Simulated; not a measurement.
Property card for BePt

BePt:
```
BePt
1.0
    2.77247     0.00000     0.00000
    0.00000     2.77247     0.00000
    0.00000     0.00000     2.92114
Be Pt
1 1
Direct
  0.50000   0.50000   0.50000
  0.00000   0.00000   0.00000
```

Space group P4/mmm (No. 123), nearly CsCl type; conventional cell a = 2.7725 Å, b = 2.7725 Å, c = 2.9211 Å, α = 90.00°, β = 90.00°, γ = 90.00°.

Method: plane-wave PAW PBEsol. Geometry: relaxed at this level of theory. Other levels are named where they apply.

### Cell and energy

- Volume per atom = 11.23 Å³
- Density = 15.09 g/cm³
- Formation energy from the elements (no fitted shifts) = -0.77 eV/atom

### Electronic structure

* **Electronic character**: metallic (no gap)
* **Density of states at the Fermi level**: 0.21 states/eV per atom (mean over ±0.08 eV)
* **Gap with spin–orbit coupling**: none (metallic)

### Mechanics

* **Bulk modulus (Birch–Murnaghan fit)**: 228 GPa
* **Pressure derivative B′**: 4.8
* **Elastic constants (relaxed ions, GPa)**: C11 = 442, C12 = 99.3, C13 = 190, C33 = 256, C44 = 96.4, C66 = 89.1
* **Mechanical stability**: stable (all eigenvalues of C positive)
* **Hill bulk and shear moduli**: 230 and 92.6 GPa
* **Young's modulus**: 245 GPa
* **Poisson's ratio**: 0.32
* **Debye temperature from the elastic constants**: 369 K

### Phonons

* **Highest zone-centre frequency**: 368 cm⁻¹
* **Zone-centre stability**: no imaginary mode at Γ

The cell is a constructed one: a structure type filled with these elements; neither database checked (COD, Materials Project) lists it. Its standing as an ambient phase is unchecked. The cell lies within 0.15 Å of space group Pm-3m (CsCl type), but the tetragonal distortion (c longer than a) is genuine at this level: the relaxed cell is almost free of stress and stable against small strains. The PBEsol relaxation kept the symmetry of its start. No spin polarisation was allowed. As this level gives no gap, shear constants depend on the k-mesh and smearing (Fermi–Dirac, 0.1 eV here). As this level gives no gap, phonon frequencies hold no LO–TO term and depend on the k-mesh and smearing (Fermi–Dirac, 0.1 eV here). Axis ratios of metals converge slowly with the k-mesh, so a and c are less sure than the volume. On the denser mesh and wider smearing of the elastic run this cell carries a stress of 0.4 GPa. The references for the formation energy are hcp Be and fcc Pt at this level. Spin–orbit coupling is left out wherever it is not named.

Potentials: the earlier of the program's two PAW sets. The files were generated under PBE; for other functionals the program regenerates the frozen cores, and for LDA and PBEsol the local potential too.
